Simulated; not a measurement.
Cells of NbAs relaxed with PBEsol (plane waves to 420 eV, PAW, scalar-relativistic), each with a space-group label. One label is wrong.

**A**, labelled P-6m2 (No. 187)
```yaml
crystal:
  lattice:
    - [-1.71968, 1.71968, 5.79639]
    - [1.71968, -1.71968, 5.79639]
    - [1.71968, 1.71968, -5.79639]
  atoms:
    - { symbol: As, position: [0.59415, 0.59415, 0.00000] }
    - { symbol: As, position: [0.34415, 0.84415, 0.50000] }
    - { symbol: Nb, position: [0.17563, 0.17563, 0.00000] }
    - { symbol: Nb, position: [0.92563, 0.42563, 0.50000] }
```

**B**, labelled P4₂/mmc (No. 131)
```xyz
4
Lattice="3.6000 0.0000 0.0000 0.0000 3.6000 0.0000 0.0000 0.0000 6.8003" Properties=species:S:1:pos:R:3 pbc="T T T"
As     0.0000     1.8000     0.0000
As     1.8000     0.0000     3.4001
Nb     0.0000     0.0000     1.7001
Nb     0.0000     0.0000     5.1002
```

**C**, labelled P2₁3 (No. 198)
```
CELL_PARAMETERS angstrom
      5.08187     0.00000     0.00000
      0.00000     5.08187     0.00000
      0.00000     0.00000     5.08187
ATOMIC_POSITIONS crystal
  Nb 0.13937 0.13937 0.13937
  Nb 0.63937 0.36063 0.86063
  Nb 0.86063 0.63937 0.36063
  Nb 0.36063 0.86063 0.63937
  As 0.84455 0.84455 0.84455
  As 0.34455 0.65545 0.15545
  As 0.15545 0.34455 0.65545
  As 0.65545 0.15545 0.34455
```

**D**, labelled P6/mmm (No. 191)
```yaml
crystal:
  lattice:
    - [4.55137, 0.00000, 0.00000]
    - [-2.27569, 3.94160, 0.00000]
    - [0.00000, 0.00000, 5.11172]
  atoms:
    - { symbol: As, position: [0.33333, 0.66667, 0.00000] }
    - { symbol: As, position: [0.66667, 0.33333, 0.00000] }
    - { symbol: Nb, position: [0.00000, 0.00000, 0.77983] }
    - { symbol: Nb, position: [0.00000, 0.00000, 0.22017] }
```

Which label is wrong, and what should it be (tolerance 0.01 Å)?

A: its symmetry is I4₁md (No. 109), tI8; a = b = 3.4394 Å, c = 11.5928 Å, α = β = γ = 90.00°.

Each run could gain symmetry but not lose that of its start, so entries can be saddle points. All of these are generated cells (placed on structure types, drawn at random, substituted or restacked) that were not matched to a known phase here.

No spin polarisation in the result.
